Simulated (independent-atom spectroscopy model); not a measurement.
# Microprobe k-ratios of Hf₅Sn₃

Material: Hf₅Sn₃, density 11.896 g/cm³ (from a cell in the Crystallography Open Database). Simulated microprobe data: single-scattering Monte Carlo (8000 tracks, Dirac elastic cross sections, Joy-Luo stopping), k-ratios against notional pure-element standards, absorption on the way out, no fluorescence or Coster-Kronig feeding. H to Be give no line.

Beam 15 keV at normal incidence, take-off angle 52.5°.

```
 line  mass share (%)  k-ratio  k / mass fraction  escaping fraction  mean depth (nm)
Hf Lα            71.5    0.698               0.98               0.97               95
Sn Lα            28.5    0.270               0.95               0.81              140
```

Run: 0.51 s of CPU time on 1 thread of Intel(R) Xeon(R) Processor @ 2.60GHz (shared host), peak memory 0.87 GiB. The time includes the standards where they had not yet been cached.
